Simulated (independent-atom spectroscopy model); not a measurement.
**Microprobe k-ratios of InSb₂S₄Br**

Material: InSb₂S₄Br, density 4.735 g/cm³ (from a cell in the Crystallography Open Database). k-ratios are calculated against notional pure-element standards by Monte Carlo with 8000 tracks; absorption is included, secondary fluorescence is not, and H to Be give no line.

Beam 20 keV at normal incidence, take-off angle 40°.

| line | mass share (%) | k-ratio | k / mass fraction | escaping fraction | mean depth (nm) |
| --- | --- | --- | --- | --- | --- |
| In Lα | 20.3 | 0.176 | 0.87 | 0.76 | 560 |
| Sb Lα | 43.0 | 0.380 | 0.88 | 0.81 | 550 |
| S Kα | 22.6 | 0.189 | 0.83 | 0.64 | 590 |
| Br Lα | 14.1 | 0.0860 | 0.61 | 0.40 | 610 |

Run: 1.1 s of CPU time on 1 thread of Intel(R) Xeon(R) Processor @ 2.60GHz (shared host), peak memory 0.87 GiB. The time includes the standards where they had not yet been cached.
